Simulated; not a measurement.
InAgTe₂:
```xyz
8
Lattice="-3.2662 3.2662 6.4140 3.2662 -3.2662 6.4140 3.2662 3.2662 -6.4140" Properties=species:S:1:pos:R:3 pbc="T T T"
In     0.0000     0.0000     6.4140
In     3.2662     0.0000     3.2070
Te     1.6321     1.6331     1.6035
Te    -1.6331     1.6341     4.8105
Te     1.6341     1.6331     8.0175
Te     4.8994     1.6321    -1.6035
Ag     0.0000     0.0000     0.0000
Ag     0.0000     3.2662     3.2070
```

Relaxed with HSE06. Special points in fractions of this cell's reciprocal vectors: Γ (0.000, 0.000, 0.000); X (0.000, 0.000, 0.500); P (0.250, 0.250, 0.250); N (0.000, 0.500, 0.000); M (0.500, 0.500, -0.500); S (0.315, 0.685, -0.315); S0 (-0.315, 0.315, 0.315); R (-0.130, 0.130, 0.500); G (0.500, 0.500, -0.130).

**Question.** List the band energies nearest the valence-band maximum at these points for DFT-HSE06 with PAW potentials.

**Answer.** In eV from the valence-band maximum; about four levels below and three above (degenerate sets whole), none deeper than 8.9 eV; points with the same levels are listed once.

| k | below | above |
|---|---|---|
| Γ | -1.98 -1.98 -0.09 -0.09 0.00 | 0.98 2.78 2.84 |
| X | -0.94 -0.94 -0.57 -0.57 | 1.78 1.78 3.78 3.78 |
| P | -0.92 -0.92 -0.79 -0.79 | 2.10 2.10 3.55 3.55 |
| N | -1.75 -1.31 -1.21 -0.63 | 2.58 2.99 3.77 |
| M | -1.34 -1.34 -1.02 -1.02 | 2.36 2.36 2.85 2.85 |
| S | -1.75 -1.48 -0.83 -0.62 | 2.45 2.80 3.23 |
| R | -0.98 -0.98 -0.76 -0.76 | 2.02 2.02 4.19 4.19 |

Space group I-42d (chalcopyrite). Symmetry was held in the HSE06 relaxation. No spin polarisation was allowed. The hybrid was solved on a coarse mesh, the path and, where they were found, the r²SCAN edge points; its band edges are the extreme levels among these. Spin–orbit coupling is left out wherever it is not named.

Potentials: the later of the program's two PAW sets.
